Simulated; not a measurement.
PbS (rock salt)

```yaml
crystal:
  lattice:
    - [0.00000, 2.92284, 2.92284]
    - [2.92284, 0.00000, 2.92284]
    - [2.92284, 2.92284, 0.00000]
  atoms:
    - { symbol: Pb, position: [0.00000, 0.00000, 0.00000] }
    - { symbol: S, position: [0.50000, 0.50000, 0.50000] }
```

The slice is a {110} plane (indices of the conventional cell) through the point (0.000, 0.000, 0.000) (fractional), spanned by u = [100] and v = [1 -1 -1] in vectors of this cell: u (4.13 Å) and v (5.85 Å, at 90° to u). It covers one period; positions are fractions (u, v).

All values below come from LDA (plane waves to 420 eV, PAW, scalar-relativistic). k mesh 14×14×14. Inside the PAW spheres the values are not all-electron values, and peaks at nuclei hang on which shells count as valence. PbS was relaxed with its symmetry unable to fall. Spin-orbit coupling is left out, though Pb is heavy. The relaxation of PbS began in Pnma and ended in this group.

Problem. Predict the map of the valence electron density on the slice.

Solution. 
```
|@@@@%%##**++======++**##%%@@|
|%%%%##**++==========++**##%%|
|####**++++==------==++++**##|
|****++++==----------==++++**|
|++++++====----------====++++|
|****++++====------====++++**|
|####**++++==------==++++**##|
|######**++==========++**####|
|######****++======++****####|
|  ######**++======++**######|
|######****++======++****####|
|######**++==========++**####|
|####**++++==------==++++**##|
|****++++====------====++++**|
|++++++====----------====++++|
|****++++==----------==++++**|
|####**++++==------==++++**##|
|%%%%##**++==========++**##%%|
|@@@@%%##**++======++**##%%@@|
|@@@@%%##**++======++**##%%@@|
```
Scale: ten equal steps from -3.00 (start of ' ') to 1.01 (end of '@'), in the order ' .:-=+*#%@'. Values: log₁₀ of the valence density in e/Å³. The map has 14 points along u (two characters each, u = 0 at the left) and 20 along v (v = 0 in the bottom row). The scale is logarithmic, as a density can span decades between atoms and voids; values under 0.001 e/Å³ are set to 0.001.
